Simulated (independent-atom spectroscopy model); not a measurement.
# Angle-resolved photoemission from 2.7 nm WO₃ on GaN

Simulated: angle-resolved photoelectron peak ratio of a uniform film on a substrate, with effective attenuation lengths from TPP-2M inelastic mean free paths (nominal band gaps) corrected for elastic scattering by the single-scattering albedo, Dirac-Hartree-Slater cross sections, magic-angle geometry in the dipole approximation. Angles are from the surface normal. Film WO₃ (6.9 g/cm³) on GaN (6.15 g/cm³), photon energy 9251.7 eV, peaks W 3p3/2 (film) and Ga 2s (substrate).

Attenuation lengths: 7.86 nm for the film peak in the film, 8.82 nm for the substrate peak in the film and 9.61 nm in the substrate.

The ratio is R = R∞·[1 − exp(−d/(L_f cos θ))]/exp(−d/(L_s cos θ)), with L_f and L_s the first two lengths and R∞ = 1.336 the ratio of the bulk signals, which holds the third.

```
emission angle (°)  film/substrate ratio
                 0                 0.528
                10                 0.537
                20                 0.567
                30                 0.623
                40                 0.720
                45                 0.793
                50                 0.891
                55                  1.03
```
